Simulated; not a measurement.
Ta4N5 in space group I4/m (No. 87; Ta on 8h, N on 2b, N on 8h), PBEsol in a plane-wave PAW code, all energies at zero smearing, with the estimated change up to a 700 eV cutoff added, with one set of potentials and settings (totals compare only within such a set). Cell of 9 atoms (4 Ta, 5 N): -41129.734 eV.

```csv
element,reference phase,E (eV/atom)
Ta,"Im-3m, 1 atoms in the cell",-9806.5011
N,"P2_13, 8 atoms in the cell",-378.4882
```

Formation energy per atom, worked out: (-41129.734 − 4×(-9806.5011) − 5×(-378.4882))/9 = -1.254 eV/atom (-121 kJ per mol of atoms), at 0 K, without zero-point energy or fitted corrections.

The workflow started from a Materials Project entry (that database holds measured and hypothetical structures alike); the Crystallography Open Database copy checked does not list it. Its standing as an ambient phase is unchecked. Symmetry was held in the PBEsol relaxation; its stability against distortions is not shown here. The run is not spin-polarised. The references are the lowest solids computed at this level, not always the standard phases (solids in place of the gases). Spin–orbit coupling is left out wherever it is not named.

Potentials: the later of the program's two PAW sets.
